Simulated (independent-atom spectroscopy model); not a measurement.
Simulated: angle-resolved photoelectron peak ratio of a uniform film on a substrate, with effective attenuation lengths from TPP-2M inelastic mean free paths (nominal band gaps) corrected for elastic scattering by the single-scattering albedo, Dirac-Hartree-Slater cross sections, magic-angle geometry in the dipole approximation. Angles are from the surface normal. Film WSe₂ (8.95 g/cm³) on Si (2.33 g/cm³), photon energy 9251.7 eV, peaks W 3p3/2 (film) and Si 1s (substrate).

Attenuation lengths: 7.83 nm for the film peak in the film, 8.27 nm for the substrate peak in the film and 12.1 nm in the substrate.

Question: The model is R = R∞·[1 − exp(−d/(L_f cos θ))]/exp(−d/(L_s cos θ)), with L_f and L_s the lengths of the film and substrate peaks in the film, and R∞ = 0.9899 the ratio of the two bulk signals. How thick is the film?

| emission angle (°) | film/substrate ratio |
| --- | --- |
| 0 | 1.90 |
| 10 | 1.95 |
| 20 | 2.10 |
| 30 | 2.41 |
| 40 | 2.99 |
| 45 | 3.47 |
| 50 | 4.18 |
| 55 | 5.30 |

Answer: d = 8.7 nm. At normal emission 1 − exp(−d/L_f) = 0.671 and exp(−d/L_s) = 0.349, which gives R ≈ 1.90.
